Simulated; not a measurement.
V2OS2:
```yaml
crystal:
  lattice:
    - [3.86003, 0.00000, 0.00000]
    - [0.00000, 3.86003, 0.00000]
    - [0.00000, 0.00000, 33.00000]
  atoms:
    - { symbol: O, position: [0.00000, 0.00000, 0.50000] }
    - { symbol: V, position: [0.00000, 0.50000, 0.50000] }
    - { symbol: V, position: [0.50000, 0.00000, 0.50000] }
    - { symbol: S, position: [0.50000, 0.50000, 0.54750] }
    - { symbol: S, position: [0.50000, 0.50000, 0.45250] }
```
The run is spin-polarised; directions of the spins, atom by atom: 0 ↑ ↓ 0 0.
The layer is periodic in x and y and isolated along z.

Relaxed with PBE.

Task: All from the unnamed program at the PBE level (PAW), unless another level is named. Give the electronic character.

Result: metallic.

Task: Give the work function.

Result: 5.76 eV.

Space group P4/mmm (V2Se2O-type). The layer was typed in or built on a layer type; whether it exists free-standing was not checked. The cell was relaxed with PBE under the symmetry of its start, as lowered by the spin order; whether a distortion lowers the energy is not shown. Magnetic state: antiferromagnetic, chosen from 5 collinear starts compared on coarse meshes (ties went to the first, and starts can fall back to one state), not a proven ground state. No Hubbard U is applied. The compound may be a true metal, but semilocal functionals without U, or a wrong spin order, can also close a gap.

Potentials: the later of the program's two PAW sets.
